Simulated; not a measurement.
## Rb4Sn2Au7: input and output

Input file of the program:

```yaml
crystal:
  lattice:
    - [6.75231715, -0.00276866, -0.08200432]
    - [-3.3785558, 5.7849781, 0.08538527]
    - [-3.49371281, 2.00221298, 9.55167927]
  atoms:
    - { symbol: Au, position: [0.766596, 0.184257, 0.764729] }
    - { symbol: Au, position: [0.790203, 0.821879, 0.740318] }
    - { symbol: Au, position: [0.227659, 0.260078, 0.775903] }
    - { symbol: Au, position: [0.188477, 0.749101, 0.246416] }
    - { symbol: Au, position: [0.821738, 0.817714, 0.202855] }
    - { symbol: Au, position: [0.209458, 0.200628, 0.246691] }
    - { symbol: Au, position: [0.989543, 0.98993, 0.992762] }
    - { symbol: Sn, position: [0.462069, 0.573093, 0.334177] }
    - { symbol: Sn, position: [0.551606, 0.442427, 0.629552] }
    - { symbol: Rb, position: [0.202035, 0.861232, 0.53925] }
    - { symbol: Rb, position: [0.858746, 0.196937, 0.429597] }
    - { symbol: Rb, position: [0.277184, 0.623845, 0.951158] }
    - { symbol: Rb, position: [0.661873, 0.325842, 0.06441] }
kpoints:
  mp_grid: { grid: [3, 3, 2], shift: [0.5, 0.5, 0.0] }
magnetization:
  spin_polarized: false
scf:
  occupations: { method: cold, width: 0.0134 }
  lower_state_search: "off"
  max_iter: 200
hamiltonian:
  pseudopotentials: { kind: paw }
  xc: r2scan
basis:
  ecutwfc: 500
  fft_grid_basis: typed
output:
  forces: true
  stress: true
  eigenvalues: true
  populations: true
  elf: true
  write_potential: true
  volumetric_format: npy
  dos:
    e_range: [-12, 8]
    de: 0.05
    projected: { site_lists: { Au: [Au], Rb: [Rb], Sn: [Sn] } }
    method: { smearing: { sigma: 0.1, scheme: gaussian } }
checkpoint:
  read: saved_state
```

The run starts from an earlier solution of this cell. 

Parts of the output:

```
SCF iter   1: F=—  Δρ=1.33e-3  dr2=1.93e-3  dr2_τ=9.88e-4
SCF iter   2: F=—  S|Δr|=    0.00e0  Δρ=3.50e-4  dr2=8.68e-4  dr2_τ=6.30e-5
SCF iter   3: F=—  S|Δr|=    0.00e0  Δρ=1.57e-4  dr2=1.97e-4  dr2_τ=1.51e-5
SCF iter   4: F=—  S|Δr|=    0.00e0  Δρ=5.06e-5  dr2=2.25e-5  dr2_τ=8.96e-7
SCF iter   5: F=—  S|Δr|=    0.00e0  Δρ=1.96e-5  dr2=5.45e-6  dr2_τ=1.32e-7
SCF iter   6: F=—  S|Δr|=    0.00e0  Δρ=8.17e-6  dr2=6.93e-7  dr2_τ=2.51e-8
SCF iter   7: F=—  S|Δr|=    0.00e0  Δρ=4.26e-6  dr2=1.41e-7  dr2_τ=9.53e-9
SCF iter   8: F=-117337.2534 eV  S|Δr|=    0.00e0  Δρ=1.92e-6  dr2=2.04e-8  dr2_τ=2.07e-9
Free energy (F): -117337.2534 eV
Harris-Foulkes:  -117337.2534 eV  (|F-HF|=5.57e-9)
Internal energy: -117337.2535 eV  (E = F + TS)
E sigma→0 (E₀):  -117337.2534 eV
Entropy (-TS):   0.0001 eV (0.008 meV/atom)
Fermi energy:    10.5687 eV
Step filling:    the computed levels leave a gap of 0.0234 eV = 1.7 smearing widths at the electron count; against every level under it full and every level over it empty, smearing changes F+E_penalty+E_count by +0.224 meV and its σ→0 estimate by +0.187 meV
--- Per-component energies (eV) ---
  E_band       = -3294.8675
  E_kinetic    = 5404.7987
  E_local      = -27192.6054  (includes V_loc(G=0)·N_el)
  E_nonlocal   = 1142.7881
  E_hartree    = 11821.7431
  E_xc         = -2782.3904
  E_vxc        = -2977.2054  (∫ρ·V_xc dr)
  E_paw        = -86979.1319  (= ΣΔE_a)
  E_vpaw       = -3513.8271  (= ΣTr[D̂ρ^β])
  E_aug_tail   = 0.0051  (compensation charges beyond the density's cutoff)
  E_vtau       = 197.6822  (kinetic-family band-sum trace: ∫τ·v_τ [+ j·A + Jᵃ·Aᵃ] dr)
  E_ewald      = -18752.1095
  E_core_change = -0.3513  (= ΣΔE_core)
  E_smearing   = 0.0001  (= −TS)
--- Forces (eV/Å), atoms counted from 1 ---
  atom   1  Au    -0.2244     0.6235    -0.1063
  atom   2  Au     0.5878    -0.7161     0.2817
  atom   3  Au    -0.2378    -0.6552    -0.2549
  atom   4  Au    -0.7173     1.0478    -1.0924
  atom   5  Au    -2.8756    -1.2984     1.8893
  atom   6  Au     0.5196    -0.7691    -0.9715
  atom   7  Au     1.5826     0.4581    -1.3775
  atom   8  Sn     2.0433     0.7087     0.9399
  atom   9  Sn    -0.3517     0.7470     0.2671
  atom  10  Rb     0.1096    -0.4655     0.7841
  atom  11  Rb    -0.3849     0.0742     0.2132
  atom  12  Rb    -0.2345     0.4977    -0.3411
  atom  13  Rb     0.1833    -0.2528    -0.2315
--- Stress (GPa, compression-positive) ---
        5.5396      -0.7928       0.4779
       -0.7928       4.2884      -0.7677
        0.4779      -0.7677       5.3210
  P = ⅓ Tr σ = 5.0497 GPa (50.497 kbar)
--- Löwdin populations: 13 sites ---
  site symbol       q [e]
     0     Au     18.9653
     1     Au     19.0196
     2     Au     19.0685
     3     Au     18.9954
     4     Au     18.9706
     5     Au     19.0440
     6     Au     19.0534
     7     Sn     14.7014
     8     Sn     14.6542
     9     Rb      8.3264
    10     Rb      8.3174
    11     Rb      8.4158
    12     Rb      8.4303
  spilling = 0.0053 (of n_electrons = 197.0000)
```

Origin: a known structure type with other elements, at an estimated volume, so it need not be a known compound. Caveats: the k mesh is coarse if the cell is a metal; atoms or cell far from equilibrium.

Cost: the run behind this (13 atoms in its input) took 68 s of wall time on one thread (processor not recorded). The program was a development build.
